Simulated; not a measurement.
Crystals of one structure type (rock salt) and one family of elements, relaxed and computed with an electronic-structure code at the PBEsol level (PAW).

```tsv
crystal	V (Å³/atom)	K_Hill (GPa)
LuN	12.99	184
YAs	23.74	82.6
LaP	26.71	?
LuSb	26.96	67.6
LaAs	28.52	70.9
LaSb	33.58	57.1
LaBi	35.24	52.6
```

Q: Fit a straight line to ln K against ln V and predict the withheld value.

A: Least squares on the 6 shown rows: ln K = -1.24 × ln V + (8.372), with a scatter of 4 %. For LaP this gives 73.6. The run itself gave 77.5, a miss slightly larger than the scatter.

Standing as an ambient phase not checked: LuN, rock salt; YAs, rock salt; LaP, rock salt; LuSb, rock salt; LaAs, rock salt; LaSb, rock salt; LaBi, rock salt. All cells were relaxed under the symmetry of their starts (and spin orders); stability against distortions was not tested throughout. Rows with no word on spin ran without spin polarisation. Spin–orbit coupling is left out wherever it is not named.

Potentials: the later of the program's two PAW sets.
